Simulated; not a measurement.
CuCl:
```
CELL_PARAMETERS angstrom
      0.00000     2.67858     2.67858
      2.67858     0.00000     2.67858
      2.67858     2.67858     0.00000
ATOMIC_POSITIONS crystal
  Cu 0.50000 0.50000 0.50000
  Cl 0.25000 0.25000 0.25000
```

Tensor components refer to the Cartesian frame of this cell.

**Question.** Give the high-frequency dielectric tensor and the Born effective charge tensors of the independent atoms from DFPT, DFT-r²SCAN with PAW potentials.

**Answer.** 
ε∞:
```
4.50  0.00  0.00
0.00  4.50  0.00
0.00  0.00  4.50
```
Z* of atom 1 (Cu), rows: field, columns: displacement, in e:
```
1.03  0.00  0.00
0.00  1.03  0.00
0.00  0.00  1.03
```
Z* of atom 2 (Cl), rows: field, columns: displacement, in e:
```
-1.03   0.00   0.00
 0.00  -1.03   0.00
 0.00   0.00  -1.03
```

Static charges for comparison (Bader): Cu1 +0.65, Cl2 -0.65 e. Born charges measure polarisation by displacement and can exceed these by far.

Space group F-43m (zinc blende). The r²SCAN relaxation kept the symmetry of its start; phonons on a q-mesh show no instability. No spin polarisation was allowed.

Potentials: the later of the program's two PAW sets.
